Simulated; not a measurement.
input.yaml:

```yaml
crystal:
  lattice:
    - [-2.1087306744, 2.1087306744, 6.3932711938]
    - [2.1087306744, -2.1087306744, 6.3932711938]
    - [2.1087306744, 2.1087306744, -6.3932711938]
  atoms:
    - { symbol: Ra, position: [0.0, 0.0, 0.0] }
    - { symbol: In, position: [0.3038679266, 0.3038679266, 0.0] }
    - { symbol: In, position: [0.6961320734, 0.6961320734, 0.0] }
basis:
  ecutwfc: 600
  ecutrho_ratio: 5
kpoints:
  mp_grid: { grid: [6, 6, 6] }
hamiltonian:
  xc: pbesol
scf:
  occupations: { method: gaussian, width: 0.05 }
output:
  forces: true
  stress: true
  eigenvalues: true
relax:
  f_tol: 0.01
  max_steps: 40
  cell: { stress_tol: 0.1, fix: [volume] }
```

This is a trial structure made by placing the elements on a prototype's sites, so it needn't be the stable form.

Output, machine lines left out:

```
Pseudopotentials: kind: paw
Pseudopotential: Ra, paw, valence charge 20, recommended cutoff 540 eV (normal), Ra.paw
Pseudopotential: In, paw, valence charge 13, recommended cutoff 420 eV (normal), In.paw
Crystal: 3 atoms, lattice volume = 113.717 Å³
Basis set: ecut = 600 eV, 3797 PW (Γ), FFT grids on a1+a3, a2+a3, a3, exchange–correlation on 80×80×128 points (8 copies of the dense FFT grid, shifted against one another)
Bands: 28, of which v1, the nominal top of the filled ones, is band 23 counted from 1 (22 counted from 0)
Symmetry: 16 space group operations
Space group: I4/mmm (ITA 139), of the structure as read, at distance tolerance 4.8e-5 Å
k-points: 30 of 216
Initial density: superposition of atomic densities (chi_scale 0.1, normalization cell, long waves kept (reshape's long-wave potential 0.02 eV rms))
Initial wavefunctions: pseudopotential atomic-orbital guess
Functional: x = pbesol(κ = 0.804, μ = 0.12346), c = pbesol(β = 0.046)
```

SCF trace (energy estimate counted from the last row; the run made several SCF loops, for ionic steps, more bands or searches for a lower state, numbered loop.iteration):
```tsv
iteration	ΔE (eV)	density residual (eV)
1.1	-2.299	9.05e0
1.2	-0.755	2.90e0
1.3	-0.079	2.88e-1
1.4	-1.0e-03	9.68e-3
1.5	2.5e-04	4.74e-4
1.6	2.9e-04	3.42e-5
1.7	2.3e-04	3.40e-6
1.8	2.3e-04	2.94e-7
1.9	2.3e-04	2.85e-8
2.1	6.1e-05	3.94e-5
2.2	6.9e-05	3.84e-6
2.3	-1.0e-06	2.85e-7
2.4	-1.0e-06	1.09e-8
3.1	7.9e-05	1.22e-8
3.2	0.000	3.97e-9
3.3	0.000	6.20e-10
3.4	0.000	3.52e-11
```

```
SCF converged after 4 iterations
Free energy (F): -26236.810186 eV
E sigma→0 (E₀):  -26236.808660 eV
Entropy (-TS):   -0.003052 eV (-1.017 meV/atom)
Fermi energy:    8.917954 eV
--- Forces (eV/Å), atoms counted from 1 ---
  atom   1  Ra     0.00000000     0.00000000     0.00000000
  atom   2  In     0.00000000     0.00000000    -0.00438688
  atom   3  In     0.00000000     0.00000000     0.00438688
--- Stress (GPa, compression-positive) ---
       -2.765442       0.000000       0.000000
        0.000000      -2.765442       0.000000
        0.000000       0.000000      -2.653869
  P = ⅓ Tr σ = -2.7283 GPa (-27.283 kbar)
--- Relaxed structure (2 steps of the walk, 2 accepted, 1 SCFs on fresh bases) ---
  F+E_penalty+E_count = -26236.81018650 eV   max|allowed force component| = 4.387e-3 eV/Å   (the final SCF, on the basis selected at the relaxed cell)
  cell:  # Å, volume = 113.7170 Å³
    - [-2.10670, 2.10670, 6.40558]
    - [2.10670, -2.10670, 6.40558]
    - [2.10670, 2.10670, -6.40558]
  atoms:
    - { symbol: Ra, position: [0.00000, 0.00000, 0.00000] }
    - { symbol: In, position: [0.30368, 0.30368, 0.00000] }
    - { symbol: In, position: [0.69632, 0.69632, 0.00000] }
```

In short (PBEsol): energy lowered by 0.1 meV/atom, pressure -2.7 GPa, gap on the mesh zero (metallic).

Absolute energies hang on the potentials; compare differences alone.

Spin–orbit coupling, which matters for such heavy elements, is left out. The k-mesh is coarse, so small energy differences aren't converged.

Wall times with 3 atoms in the input: PBEsol fixed-volume relaxation, 11 s; PBEsol single point, 51 s. They ran on 4 threads (processor not recorded). The times give a sense of scale, and aren't a controlled comparison. The program was a development build.
